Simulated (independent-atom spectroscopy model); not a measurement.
## X-ray reflectivity of In / GaN / CdTe / Si

Model calculation of the specular X-ray reflectivity by Parratt recursion with Névot-Croce roughness and Henke factors; no beam divergence or background; θ is the grazing angle of incidence, not 2θ. Photon energy 6930.3 eV; layers from the top.

```tsv
layer	density (g/cm³)	thickness (nm)	roughness of its top (nm)
In	7.3	2.07	0.69
GaN	5.64	2.1	0.16
CdTe	5.13	23.9	0.1
Si	2.33	substrate	0.25
```

(θ (°), log₁₀ R): (0.090, -0.02), (0.130, -0.04), (0.170, -0.05), (0.210, -0.07), (0.250, -0.09), (0.290, -0.13), (0.330, -0.22), (0.370, -0.51), (0.410, -0.82), (0.450, -0.92), (0.490, -1.32), (0.530, -1.44), (0.570, -1.41), (0.610, -1.66), (0.650, -2.03), (0.690, -1.96), (0.730, -1.93), (0.770, -2.20), (0.810, -2.60), (0.850, -2.49), (0.890, -2.40), (0.930, -2.62), (0.970, -3.09), (1.010, -3.01), (1.050, -2.81), (1.090, -2.94), (1.130, -3.40), (1.170, -3.47), (1.210, -3.14), (1.250, -3.15), (1.290, -3.49), (1.330, -3.80), (1.370, -3.46), (1.410, -3.32), (1.450, -3.50), (1.490, -3.92), (1.530, -3.85), (1.570, -3.57), (1.610, -3.58), (1.650, -3.89)

The reflectivity stays below one half from 0.37° on. Away from its ends the grid shows 7 minima deeper than 0.02 in log₁₀ R, and log₁₀ R is -3.9 at 1.65°.
